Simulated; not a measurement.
**KCdF₃ (Pm-3m), a sublattice moved along a line**

These are results of an electronic-structure code, DFT PBE, scalar-relativistic, plane waves, PAW, not measurements. Cutoff 420 eV, Γ-centred 6×6×6 k-points, Gaussian smearing of 0.05 eV. No spin polarisation. Energies are free energies at this smearing, counted from the undisturbed cell; pressure is positive in compression.

Reference structure (as given, not relaxed at this level; it stands at 3.3 GPa, and it needn't be the usual structure):

```
K Cd F
1.0
     4.38209    0.00000    0.00000
     0.00000    4.38209    0.00000
     0.00000    0.00000    4.38209
K Cd F
1 1 3
Cartesian
  0.0000 0.0000 0.0000
  2.1910 2.1910 2.1910
  0.0000 2.1910 2.1910
  2.1910 0.0000 2.1910
  2.1910 2.1910 0.0000
```

Every Cd atom is moved by x along the Cartesian unit vector (0.577, 0.577, 0.577); the cell and all other atoms stay fixed.

```tsv
x (Å)	ΔE (meV/cell)	force along x on the moved atoms (eV/Å)	pressure (GPa)	gap on the mesh (eV)
-0.3000	456.1	2.99	6.4	3.23
-0.1500	115.3	1.53	4.1	3.15
0.0000	0.0	0.00	3.3	3.12
0.0750	28.9	-0.77	3.5	3.13
0.2250	258.3	?	?	3.19
```

(1) Give the withheld values.

Answers

(1) force along x on the moved atoms (eV/Å) at x (Å) = 0.2250: -2.28; pressure (GPa) at x (Å) = 0.2250: 5.0.

Many cubic perovskites lower their energy by tilts or polar distortions; a scan of this one displacement doesn't rule them out.

Time and hardware: 5 of the runs behind this (PBE single point; inputs of 5 atoms) took 2.6 to 6.4 s of wall time each (median 6 s), on one thread (processor not recorded). The program was a development build.
